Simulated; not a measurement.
## Property card for two-dimensional MoN4Si2

MoN$_{4}$Si$_{2}$:
```
CELL_PARAMETERS angstrom
      2.88766     0.00000     0.00000
     -1.44383     2.50079     0.00000
      0.00000     0.00000    40.00000
ATOMIC_POSITIONS crystal
  N  0.33333 0.66667 0.41321
  Si 0.66667 0.33333 0.42560
  N  0.66667 0.33333 0.46893
  Mo 0.00000 0.00000 0.50000
  N  0.66667 0.33333 0.53107
  Si 0.66667 0.33333 0.57440
  N  0.33333 0.66667 0.58679
```
The layer is periodic in x and y and isolated along z.

Method: r²SCAN+D4 in a plane-wave PAW code. Lattice and atoms are relaxed at this level; other levels are named.

**Structure**

```json
{
  "In-plane lattice": "a = 2.888 Å",
  "distance_between_the_outermost_nuclei": "6.94 Å"
}
```

**Electronic structure**

```json
{
 "band_gap": "1.90 eV (indirect)",
 "valence_band_maximum": "at Γ",
 "conduction_band_minimum": "at K",
 "Ionisation potential (Kohn–Sham)": "5.43 eV",
 "Electron affinity (Kohn–Sham)": "3.53 eV",
 "Electron effective mass, in the valley at K": "0.41 mₑ",
 "Hole effective mass, in the valley at Γ": "1.4 mₑ",
 "Electron effective mass with spin–orbit coupling, in the valley at K": "band 1: 0.39 mₑ; band 2: 0.43 mₑ",
 "Hole effective mass with spin–orbit coupling, in the valley at Γ": "1.4 mₑ",
 "Gap with spin–orbit coupling": "1.90 eV",
 "HSE06 gap on the r²SCAN+D4 cell": "2.37 eV",
 "HSE06 ionisation potential": "5.86 eV"
}
```

**Charges**

```json
{
 "bader_charges": "N -2.38 to -1.70, Si +3.19, Mo +1.78 e"
}
```

Space group P-6m2 (MA2Z4 (prismatic core, outer Z over the empty site)-type). The layer was typed in or built on a layer type; whether it exists free-standing was not checked. The cell was relaxed with r²SCAN+D4 under the symmetry of its start; whether a distortion lowers the energy is not shown. The run is not spin-polarised. Spin–orbit coupling is left out wherever it is not named.

Potentials: the later of the program's two PAW sets.
